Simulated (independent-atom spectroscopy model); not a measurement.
# X-ray reflectivity of SnO₂ / SrTiO₃ / WO₃ / Sc / MgO

Simulated: specular X-ray reflectivity by Parratt recursion with Névot-Croce roughness and Henke factors; no beam divergence or background; θ is the grazing angle of incidence, not 2θ. Photon energy 8047.8 eV; layers from the top.

| layer | density (g/cm³) | thickness (nm) | roughness of its top (nm) |
| --- | --- | --- | --- |
| SnO₂ | 6.23 | 5.43 | 0.49 |
| SrTiO₃ | 5.09 | 2.54 | 0.36 |
| WO₃ | 6.46 | 7.78 | 0.39 |
| Sc | 2.62 | 4 | 0.42 |
| MgO | 3.58 | substrate | 0.53 |

| θ (°) | log₁₀ R |
| --- | --- |
| 0.1 | -0.02 |
| 0.15 | -0.04 |
| 0.2 | -0.05 |
| 0.25 | -0.08 |
| 0.3 | -0.20 |
| 0.35 | -0.43 |
| 0.4 | -1.17 |
| 0.45 | -1.77 |
| 0.5 | -1.29 |
| 0.55 | -1.41 |
| 0.6 | -1.94 |
| 0.65 | -2.71 |
| 0.7 | -2.32 |
| 0.75 | -2.21 |
| 0.8 | -2.47 |
| 0.85 | -3.17 |
| 0.9 | -3.95 |
| 0.95 | -3.22 |
| 1 | -3.06 |
| 1.05 | -3.15 |
| 1.1 | -3.37 |
| 1.15 | -3.65 |
| 1.2 | -3.71 |
| 1.25 | -3.52 |
| 1.3 | -3.42 |
| 1.35 | -3.54 |
| 1.4 | -3.97 |
| 1.45 | -5.06 |
| 1.5 | -4.36 |
| 1.55 | -3.98 |
| 1.6 | -4.02 |
| 1.65 | -4.44 |
| 1.7 | -5.85 |
| 1.75 | -4.83 |
| 1.8 | -4.42 |
| 1.85 | -4.45 |
| 1.9 | -4.80 |
| 1.95 | -5.59 |
| 2 | -5.36 |
| 2.05 | -4.92 |
| 2.1 | -4.81 |
| 2.15 | -4.90 |
| 2.2 | -5.16 |
| 2.25 | -5.62 |
| 2.3 | -5.98 |
| 2.35 | -5.67 |
| 2.4 | -5.51 |
| 2.45 | -5.64 |
| 2.5 | -6.20 |
| 2.55 | -7.04 |

The reflectivity stays below one half from 0.35° on. Away from its ends the grid shows 8 minima deeper than 0.02 in log₁₀ R, and log₁₀ R is -7.0 at 2.55°.
